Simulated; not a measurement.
With DFT-r²SCAN with PAW potentials, Co in the dhcp (α-La type) structure (P6_3/mmc) relaxes to a = 2.473 Å, c = 8.073 Å. Co on 2a has 12 nearest neighbours from 2.47 Å (cuboctahedral); Co on 2c has 12 nearest neighbours from 2.47 Å (anticuboctahedral).

Electronic character: metallic (no gap). The magnetic state found is ferromagnetic.

An equation-of-state fit gives a bulk modulus of 218 GPa.

The workflow started from a Materials Project entry (that database holds measured and hypothetical structures alike). Its sites differ from those of the usual phase in this space group: another stacking or structure type. The r²SCAN relaxation kept the symmetry of its start; its stability against distortions is not shown here. The final state is ferromagnetic, chosen from 5 collinear starts compared on coarse meshes (ties went to the first, and starts can fall back to one state), not a proven ground state. Other orbital occupations within this spin state were not tried. For itinerant 3d metals, meta-GGAs of the SCAN family and hybrids are commonly reported to give too large moments. Axis ratios of metals converge slowly with the k-mesh, so a and c are less sure than the volume.

Potentials: the later of the program's two PAW sets.
